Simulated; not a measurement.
A run. Input:

Input:
```yaml
crystal:
  lattice:
    - [3.9034466611, 0.0, 0.0]
    - [-1.9517233306, 3.3804839708, 0.0]
    - [0.0, 0.0, 40.0]
  periodic: [true, true, false]
  atoms:
    - { symbol: Si, position: [0.6666666667, 0.3333333333, 0.4518302689] }
    - { symbol: Si, position: [0.0, 0.0, 0.4704521579] }
    - { symbol: Si, position: [0.0, 0.0, 0.5295478421] }
    - { symbol: Si, position: [0.3333333333, 0.6666666667, 0.5481697311] }
    - { symbol: F, position: [0.6666666667, 0.3333333333, 0.4113010878] }
    - { symbol: F, position: [0.3333333333, 0.6666666667, 0.5886989122] }
kpoints:
  mp_grid: { grid: [12, 12, 1] }
basis: { xc_grid: 2 }
hamiltonian:
  xc: pbe
  pseudopotentials: { kind: paw }
scf:
  occupations: { method: fixed }
output:
  optics: { e_range: [0.0, 10.0], de: 0.05, sigma: 0.1, bands: { spectra_wanted_up_to: 8 eV } }
```

Output (shortened):

```
output.optics: the spectra are integrated over the Brillouin zone by k·p interpolation around the k-points, where levels, occupations, output.optics.sigma and …
Pseudopotential: Si, paw, valence charge 4
Pseudopotential: F, paw, valence charge 7
Functional definition: PBE
Crystal: 6 atoms, lattice volume = 527.822 Å³
Basis set: ecut = 420 eV, 10477 PW (Γ), exchange–correlation on 54×54×540 points (8 copies of the dense FFT grid, shifted against one another)
Bands: 21, of which v1, the nominal top of the filled ones, is band 15 counted from 1 (14 counted from 0)
Symmetry: 12 space group operations
Space group: P-3m1 (ITA 164), of the structure as read, at distance tolerance 8.1e-5 Å
k-points: 19 of 144
SCF iter   1: F=—  HF=-4161.374247 eV  |F-HF|=—  |Δ(HF+E_count)|=         —  Δρ=1.44e-3  dr2=5.07e-2  ethr=1.77e-3  ⟨swp⟩=7.7  Hψ=2581  notcnv=0  defer=73
preconditioner: auto → Resta (q_TF=auto, 1.692 Å⁻¹)
SCF iter   2: F=—  HF=-4161.367978 eV  |F-HF|=—  |Δ(HF+E_count)|=   6.27e-3  Δρ=1.55e-3  dr2=1.16e-2  ethr=1.69e-4  ⟨swp⟩=4.7  Hψ=1077  notcnv=0  defer=76
SCF iter   3: F=—  HF=-4161.366373 eV  |F-HF|=—  |Δ(HF+E_count)|=   1.60e-3  Δρ=3.38e-4  dr2=1.48e-3  ethr=3.86e-5  ⟨swp⟩=3.5  Hψ=758  notcnv=0  defer=76
SCF iter   4: F=—  HF=-4161.367082 eV  |F-HF|=—  |Δ(HF+E_count)|=   7.09e-4  Δρ=1.63e-4  dr2=2.01e-4  ethr=4.94e-6  ⟨swp⟩=2.9  Hψ=763  notcnv=0  defer=76
SCF iter   5: F=—  HF=-4161.367297 eV  |F-HF|=—  |Δ(HF+E_count)|=   2.15e-4  Δρ=3.92e-5  dr2=8.19e-6  ethr=6.71e-7  ⟨swp⟩=2.7  Hψ=796  notcnv=0  defer=76
SCF iter   6: F=—  HF=-4161.367951 eV  |F-HF|=—  |Δ(HF+E_count)|=   6.54e-4  Δρ=1.25e-5  dr2=5.31e-7  ethr=2.73e-8  ⟨swp⟩=2.9  Hψ=779  notcnv=0  defer=76
SCF iter   7: F=—  HF=-4161.367978 eV  |F-HF|=—  |Δ(HF+E_count)|=   2.68e-5  Δρ=1.44e-6  dr2=1.13e-8  ethr=1.77e-9  ⟨swp⟩=2.7  Hψ=786  notcnv=0  defer=76
SCF iter   8: F=—  HF=-4161.367978 eV  |F-HF|=—  |Δ(HF+E_count)|=   3.75e-8  Δρ=4.42e-7  dr2=6.69e-10  ethr=3.76e-11  ⟨swp⟩=3.1  Hψ=829  notcnv=0  defer=76
SCF iter  10: F=-4161.367978 eV  HF=-4161.367978 eV  |F-HF|=5.91e-11  |Δ(HF+E_count)|=  8.55e-11  Δρ=1.12e-8  dr2=5.27e-13  ethr=1.00e-12  ⟨swp⟩=19.6  Hψ=2877  notcnv=0
SCF 1 converged in 10 iterations: F = -4161.367978 eV  dr2 = 5.27e-13
NSCF: frozen V_eff on 19 k-points
Optics k sum: 0 of 19 k-points
Optics k sum: 1 of 19 k-points
Optics k sum: 2 of 19 k-points
Optics k sum: 3 of 19 k-points
Optics k sum: 4 of 19 k-points
Optics k sum: 5 of 19 k-points
Optics k sum: 6 of 19 k-points
Optics k sum: 7 of 19 k-points
Optics k sum: 8 of 19 k-points
Optics k sum: 9 of 19 k-points
Optics k sum: 10 of 19 k-points
Optics k sum: 11 of 19 k-points
Optics k sum: 12 of 19 k-points
Optics k sum: 13 of 19 k-points
Optics k sum: 14 of 19 k-points
Optics k sum: 15 of 19 k-points
Optics k sum: 16 of 19 k-points
Optics k sum: 17 of 19 k-points
Optics k sum: 18 of 19 k-points
Optics k sum: 19 of 19 k-points
Optics k sum: 0 of 19 k-points
Optics k sum: 1 of 19 k-points
Optics k sum: 2 of 19 k-points
Optics k sum: 3 of 19 k-points
Optics k sum: 4 of 19 k-points
Optics k sum: 5 of 19 k-points
Optics k sum: 6 of 19 k-points
Optics k sum: 7 of 19 k-points
Optics k sum: 8 of 19 k-points
Optics k sum: 9 of 19 k-points
Optics k sum: 10 of 19 k-points
Optics k sum: 11 of 19 k-points
Optics k sum: 12 of 19 k-points
Optics k sum: 13 of 19 k-points
Optics k sum: 14 of 19 k-points
Optics k sum: 15 of 19 k-points
Optics k sum: 16 of 19 k-points
Optics k sum: 17 of 19 k-points
Optics k sum: 18 of 19 k-points
Optics k sum: 19 of 19 k-points
NSCF: frozen V_eff on 1 k-points
NSCF: frozen V_eff on 1 k-points
NSCF: frozen V_eff on 1 k-points
output.optics: what the bands over the 40 summed would add to eps1, eps2 and the energy-loss function is held between a lower and an upper bound (10 Lanczos …
SCF converged after 10 iterations
Free energy (F): -4161.367978 eV
Harris-Foulkes:  -4161.367978 eV  (|F-HF|=5.91e-11)
Internal energy: -4161.367978 eV  (E = F + TS)
E sigma→0 (E₀):  -4161.367978 eV
Fermi energy:    -6.543405 eV
--- Per-component energies (eV) ---
  E_band       = -430.081200
  E_kinetic    = 575.074643
  E_local      = -44048.821193  (includes V_loc(G=0)·N_el)
  E_nonlocal   = 248.763514
  E_hartree    = 21663.387688
  E_xc         = -379.247350
  E_vxc        = -390.009755  (∫ρ·V_xc dr)
  E_paw        = -2451.957481  (= ΣΔE_a)
  E_vpaw       = -141.867939  (= ΣTr[D̂ρ^β])
  E_aug_tail   = 0.004141  (compensation charges beyond the density's cutoff)
  E_ewald      = 20231.428062
  E_smearing   =  0.000000  (= −TS)
  E_closure    = 0.000000  (closes the sum)
  Σ components = -4161.367978   (vs F -4161.367978, Δ=0.00e0)
  [band-id]    e_kinetic+e_local+e_nonlocal+2·e_hartree+e_vxc+e_vpaw+e_augmentation_tail = -430.081215   (vs E_band -430.081200, Δ=-1.49e-5)
--- Band table (eV; the first three rows and the last of 19) ---
  k-point 0: bands = ["-30.9685", "-30.9684", "-17.7154", "-16.5241", "-13.7167", "-12.9716", "-11.6172", "-11.6172", "-11.6157", "-11.6157", "-9.8913", "-7.2773", "-7.2773", "-6.5434", "-6.5434", "-5.1184", "-5.0754", "-3.1038", "-3.1038", "-3.0696", "-2.9906"]
  k-point 1: bands = ["-30.9671", "-30.9670", "-17.6419", "-16.4575", "-13.7145", "-12.9751", "-11.6598", "-11.6405", "-11.6274", "-11.6242", "-9.8751", "-7.8873", "-7.4371", "-7.1131", "-6.6430", "-4.8861", "-4.6194", "-3.3092", "-2.9952", "-2.9646", "-2.5838"]
  k-point 2: bands = ["-30.9633", "-30.9633", "-17.4237", "-16.2614", "-13.7174", "-12.9909", "-11.7719", "-11.7099", "-11.6547", "-11.6483", "-9.9728", "-8.7723", "-8.1558", "-7.7808", "-6.9024", "-4.7199", "-4.2654", "-3.5540", "-2.6465", "-2.3846", "-1.7412"]
  k-point 18: bands = ["-30.9452", "-30.9452", "-15.1298", "-14.7543", "-14.7543", "-13.3886", "-12.2079", "-12.2079", "-11.8745", "-11.8745", "-11.8280", "-11.2123", "-9.6895", "-9.6895", "-8.2284", "-3.7544", "-3.7544", "-2.0210", "-0.8742", "-0.8742", "-0.2447"]
```

Cost: very roughly 2.1 core-minutes on shared cores.

The layer was typed in or built on a layer type; whether it exists free-standing was not checked. The PBE relaxation kept the symmetry of its start; whether a distortion lowers the energy is not shown.

Potentials: the later of the program's two PAW sets.

The program is a plane-wave DFT code.
